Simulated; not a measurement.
CdSn2O:
```
CdSn2O
1.0
    1.95565     1.12910     7.25716
   -1.95565     1.12910     7.25716
    0.00000    -2.25820     7.25716
Cd O Sn
1 1 2
Direct
  0.97039   0.97039   0.97039
  0.86571   0.86571   0.86571
  0.52526   0.52526   0.52526
  0.38861   0.38861   0.38861
```

Relaxed with r²SCAN. Special points in fractions of this cell's reciprocal vectors: Γ (0.000, 0.000, 0.000); T (0.500, 0.500, 0.500); H2 (0.817, 0.183, 0.500); H0 (0.500, -0.183, 0.183); L (0.500, 0.000, 0.000); S0 (0.341, -0.341, 0.000); S2 (0.659, 0.000, 0.341); F (0.500, 0.000, 0.500).

Problem. List the band energies nearest the Fermi level at these points for plane-wave PAW r²SCAN.

Solution. In eV from the Fermi level; about four levels below and three above (degenerate sets whole), none deeper than 8.9 eV; points with the same levels are listed once.

| k | below | above |
|---|---|---|
| Γ | -5.46 -4.53 -4.53 -2.09 | 3.31 3.31 3.79 |
| T | -5.08 -4.52 -4.52 -1.81 | 0.73 3.26 3.26 |
| H2 | -4.54 -3.04 -1.99 -1.57 | 0.03 1.43 2.20 |
| L | -4.50 -3.89 -2.81 -0.92 | 1.35 1.62 1.99 |
| S0 | -4.54 -3.05 -2.04 -1.58 | 0.03 1.63 2.03 |
| F | -4.92 -3.29 -2.05 -0.96 | 0.96 1.41 2.00 |

Space group R3m. The start of the workflow was typed in or built on a structure type; neither database checked (COD, Materials Project) lists it. Whether it is the stable phase at ambient conditions was not checked. The cell was relaxed with r²SCAN under the symmetry of its start; its stability against distortions is not shown here. The volume moved by 23 % from the start of the relaxation. Spin–orbit coupling is left out wherever it is not named.

Potentials: the earlier of the program's two PAW sets. The files were generated under PBE; for other functionals the program regenerates the frozen cores, and for LDA and PBEsol the local potential too.
